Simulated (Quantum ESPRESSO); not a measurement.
## CaHI (P4/nmm) under strain

```
CaHI
1.0
    4.02334     0.00000     0.00000
    0.00000     4.02334     0.00000
    0.00000     0.00000     9.34313
Ca H I
2 2 2
Direct
  0.00000   0.50000   0.13019
  0.50000   0.00000   0.86981
  0.50000   0.50000   0.00000
  0.00000   0.00000   0.00000
  0.00000   0.50000   0.69979
  0.50000   0.00000   0.30021
```
The cell comes from the Materials Project (a computed structure). It is CaHI in P4/nmm; whether this form has been observed was not checked. Stability against distortions was not tested. The layers lie 3.7 Å apart; this gap hangs on dispersion, and neither it nor the stacking was checked against the measured crystal.

Isotropic strain: all lattice vectors are scaled together, so the volume changes by about three times as much; fractional positions kept.

Method: field gradients by PBE PAW (JTH datasets; density from pw.x of a modified build of Quantum ESPRESSO, gradients reconstructed from it by a script), 30 Ha, k-mesh 6×6×3 through Γ. Values are those of the named site's first atom. Cores are frozen. Against all-electron runs on small test molecules, this scheme's |Vzz| missed by −3 to +1 % on H. Ca, I had no test against all-electron runs. Spin–orbit coupling is left out, a limit on I.

Unchanged cell: Vzz Ca (a.u.) = 0.145, Vzz I (a.u.) = -0.163.

How do these values move along the path (lattice scale factor: 0.98, 0.99, 1.01, 1.02)?


```csv
lattice scale factor,Vzz Ca (a.u.),Vzz I (a.u.)
0.98,0.152,-0.070
0.99,0.149,-0.118
1,0.145,-0.163
1.01,0.142,-0.204
1.02,0.139,-0.242
```
